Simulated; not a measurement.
MgTe:
Space group F-43m (No. 216); a = b = c = 6.3685 Å, α = β = γ = 90.00°

```csv
atom,site,symmetry,x,y,z
Mg,4a,-43m,0.0000,0.0000,0.0000
Te,4d,-43m,0.7500,0.7500,0.7500
```
(The calculation used a cell of 2 atoms; values per cell refer to that cell.)

Relaxed with LDA.

Decompose the optical modes at the zone centre into irreducible representations, and say which are infrared and Raman allowed.

Point group -43m: Γ_opt = T2. Infrared: T2. Raman: T2.

Assign frequencies (DFPT, LDA in a plane-wave PAW code; without the LO–TO term).

T2 245 cm⁻¹.

The LDA relaxation kept the symmetry of its start; of distortions, only those at the zone centre were tested. Scalar-relativistic: spin–orbit coupling is off unless named, which matters more the heavier the elements.

Potentials: the later of the program's two PAW sets.
